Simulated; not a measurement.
Relaxed-ion elastic tensor of CdIn2S4 (spinel, space group No. 227) in GPa (Voigt order), plane-wave PAW LDA; density 5.04 g/cm³, 22.15 Å³ per atom.

```tsv
	1	2	3	4	5	6
1	95.9	70.1	70.1	0.0	0.0	0.0
2	70.1	95.9	70.1	0.0	0.0	0.0
3	70.1	70.1	95.9	0.0	0.0	0.0
4	0.0	0.0	0.0	38.1	0.0	0.0
5	0.0	0.0	0.0	0.0	38.1	0.0
6	0.0	0.0	0.0	0.0	0.0	38.1
```

**Question.** Is the crystal mechanically stable?

**Answer.** Yes: the smallest eigenvalue of C is 25.8 GPa.

**Question.** Work out the Voigt, Reuss and Hill averages.

**Answer.** K_V = 78.7, K_R = 78.7, K_H = 78.7; G_V = 28.0, G_R = 21.4, G_H = 24.7 GPa.

**Question.** Give Young's modulus, Poisson's ratio, Pugh's ratio and the universal anisotropy index.

**Answer.** E = 9KG/(3K + G) = 67.1 GPa; ν = 0.36; K/G = 3.19 (ductile by the Pugh limit of 1.75); A_U = 5G_V/G_R + K_V/K_R − 6 = 1.56.

**Question.** Estimate the sound speeds and the Debye temperature.

**Answer.** v_l = √((K + 4G/3)/ρ) = 4710 m/s, v_t = √(G/ρ) = 2210 m/s, mean 2490 m/s; Θ = (h/k)(3n/4πV)^(1/3) v_m = 264 K.

**Question.** Give the Zener ratio and Young's modulus along [100], [110] and [111].

**Answer.** A = 2C44/(C11 − C12) = 2.96; 1/E = S11 − 2(S11 − S12 − S44/2)Γ with Γ = 0, 1/4, 1/3 gives 36.7, 69.3, 98.5 GPa.

Space group Fd-3m (spinel). Symmetry was held in the LDA relaxation.

Potentials: the later of the program's two PAW sets.
